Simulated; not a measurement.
Input:

KTaO3:
```xyz
5
Lattice="3.9853 0.0000 0.0000 0.0000 3.9853 0.0000 0.0000 0.0000 3.9853" Properties=species:S:1:pos:R:3 pbc="T T T"
K      0.0000     0.0000     0.0000
Ta     1.9927     1.9927     1.9927
O      0.0000     1.9927     1.9927
O      1.9927     1.9927     0.0000
O      1.9927     0.0000     1.9927
```

This is the PBEsol-relaxed structure.

**Question.** All from DFT-PBEsol with PAW potentials, unless another level is named. Predict the electronic dielectric constant ε∞ (DFPT).

**Answer.** 5.46.

**Question.** And the Born charges (a third of the trace)?

**Answer.** K +1.15, Ta +8.73, O -3.29 e.

Space group Pm-3m (cubic perovskite). The cell was relaxed with PBEsol under the symmetry of its start. The run is not spin-polarised. Spin–orbit coupling is left out wherever it is not named.

Potentials: the later of the program's two PAW sets.
